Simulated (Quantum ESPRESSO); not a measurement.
```xyz
4
Lattice="2.5341 -2.8617 0.0000 2.5341 2.8617 0.0000 -0.5165 0.0000 3.2028" Properties=species:S:1:pos:R:3 pbc="T T T"
Na     2.2758     1.3579     1.6014
H      2.5341    -2.2990     0.0000
F      0.5704     0.4588     2.8525
F      3.9813     0.4588     0.3503
```
The geometry is a computed Materials Project entry, not a measured one. It is NaHF2 in C2; whether this form has been observed was not checked. Stability against distortions was not tested.

A lattice sum over point charges, one formal value an element (Na +1, H +1, F -1), with no Sternheimer factor, costs far less than a self-consistent run. Taken along the main axis of each site's self-consistent tensor, it gives:

```csv
site,"V along that axis, point charges (a.u.)"
Na (atom 1),0.006
H (atom 2),-0.380
"F (atoms 3, 4)",0.174
```

Question: How do the values of the PAW reconstruction of the field gradient on a scalar-relativistic PBE ground state (a modified build of Quantum ESPRESSO, JTH datasets) compare?

Answer: 
```
site  Vzz, PAW (a.u.)  PAW over point charges
----  ---------------  ----------------------
Na              0.039                     6.8
H               0.070                    -0.2
F               1.113                     6.4
```
Along that axis the sign differs on H.  Cores are frozen. Against all-electron runs on small test molecules, this scheme's |Vzz| missed by −3 to +1 % on H, −6 to +4 % (−29 % in KF) on F. Na had no test against all-electron runs.
